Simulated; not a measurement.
BAs:
```yaml
crystal:
  lattice:
    - [0.00000, 2.38389, 2.38389]
    - [2.38389, 0.00000, 2.38389]
    - [2.38389, 2.38389, 0.00000]
  atoms:
    - { symbol: B, position: [0.75000, 0.75000, 0.75000] }
    - { symbol: As, position: [0.00000, 0.00000, 0.00000] }
```

Relaxed with PBEsol. Special points in fractions of this cell's reciprocal vectors: Γ (0.000, 0.000, 0.000); X (0.500, 0.000, 0.500); U (0.625, 0.250, 0.625); K (0.375, 0.375, 0.750); L (0.500, 0.500, 0.500); W (0.500, 0.250, 0.750).

**Question.** List the band energies nearest the valence-band maximum at these points for the unnamed program at the PBEsol with spin–orbit coupling level (PAW).

**Answer.** In eV from the valence-band maximum; about four levels below and three above (degenerate sets whole), none deeper than 8.9 eV; points with the same levels are listed once.

| k | below | above |
|---|---|---|
| Γ | 0.00 0.00 0.00 0.00 | 3.04 3.04 3.26 3.26 3.26 3.26 |
| X | -4.26 -4.26 -4.12 -4.12 | 1.25 1.25 1.28 1.28 |
| U | -6.16 -6.06 -3.59 -3.59 | 1.87 1.89 5.41 |
| L | -1.98 -1.98 -1.83 -1.83 | 2.62 2.62 4.64 4.64 |
| W | -5.72 -5.58 -5.34 -5.32 | 5.12 5.12 5.87 5.87 |

Space group F-43m (zinc blende). The cell was relaxed with PBEsol under the symmetry of its start.

Potentials: the earlier of the program's two PAW sets. The files were generated under PBE; for other functionals the program regenerates the frozen cores, and for LDA and PBEsol the local potential too.
